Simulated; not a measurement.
## Data sheet: Pr (DFT)

Pr:
```yaml
crystal:
  lattice:
    - [3.25635, 0.00000, 0.00000]
    - [-1.62817, 2.82008, 0.00000]
    - [0.00000, 0.00000, 10.59618]
  atoms:
    - { symbol: Pr, position: [0.00000, 0.00000, 0.00000], spin: 2.2 }
    - { symbol: Pr, position: [0.00000, 0.00000, 0.50000], spin: 2.2 }
    - { symbol: Pr, position: [0.33333, 0.66667, 0.25000], spin: 2.2 }
    - { symbol: Pr, position: [0.66667, 0.33333, 0.75000], spin: 2.2 }
```

Space group P6_3/mmc (No. 194), dhcp (α-La type); conventional cell a = b = 3.2563 Å, c = 10.5962 Å, α = β = 90.00°, γ = 120.00°.

Method: the unnamed program at the PBE+D3(BJ) level (PAW). Geometry: relaxed at this level of theory. Other levels are named where they apply.

**Cell and energy**

Volume per atom: 24.33 Å³
Density: 9.62 g/cm³

**Electronic structure**

Electronic character: metallic (no gap)
Density of states at the Fermi level: 6.3 states/eV per atom (mean over ±0.08 eV)

**Magnetism**

- Magnetic order = ferromagnetic
- Net moment = 2.19 μB per atom

The PBE+D3(BJ) relaxation kept the symmetry of its start. Spin order of the final state: ferromagnetic, the only order run, not a proven ground state. The volume lies over 15 % below that of the usual cell of this phase: another minimum, or an error of the functional. Caveat: open 4f shells can settle in a state that is not the lowest. No Hubbard U is applied. The pairwise dispersion correction was not fitted to metals. Axis ratios of metals converge slowly with the k-mesh, so a and c are less sure than the volume. Spin–orbit coupling is left out wherever it is not named.

Potentials: the later of the program's two PAW sets.
